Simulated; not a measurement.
MoP₄Si₂:
```yaml
crystal:
  lattice:
    - [3.45211, 0.00000, 0.00000]
    - [-1.72606, 2.98962, 0.00000]
    - [0.00000, 0.00000, 45.00000]
  atoms:
    - { symbol: P, position: [0.33333, 0.66667, 0.39682] }
    - { symbol: Si, position: [0.66667, 0.33333, 0.41916] }
    - { symbol: P, position: [0.66667, 0.33333, 0.46856] }
    - { symbol: Mo, position: [0.00000, 0.00000, 0.50000] }
    - { symbol: P, position: [0.66667, 0.33333, 0.53144] }
    - { symbol: Si, position: [0.66667, 0.33333, 0.58084] }
    - { symbol: P, position: [0.33333, 0.66667, 0.60318] }
```
Free-standing layer in the xy plane with vacuum along z and no interaction between images.

Relaxed with r²SCAN+D4.

Task: All from the unnamed program at the r²SCAN+D4 level (PAW), unless another level is named. Give the hole effective mass, in the valley at K.

Result: 0.32 mₑ.

Task: What about the HSE06 gap on the r²SCAN+D4 cell?

Result: 0.98 eV.

Task: What about the band gap?

Result: 0.75 eV (direct).

Task: What about the ionisation potential (Kohn–Sham)?

Result: 5.40 eV.

Space group P-6m2 (MA2Z4 (prismatic core, outer Z over the empty site)-type). The layer was typed in or built on a layer type; whether it exists free-standing was not checked. The r²SCAN+D4 relaxation kept the symmetry of its start; whether a distortion lowers the energy is not shown. The run is not spin-polarised. Scalar-relativistic: spin–orbit coupling is off unless named, which matters more the heavier the elements.

Potentials: the later of the program's two PAW sets.
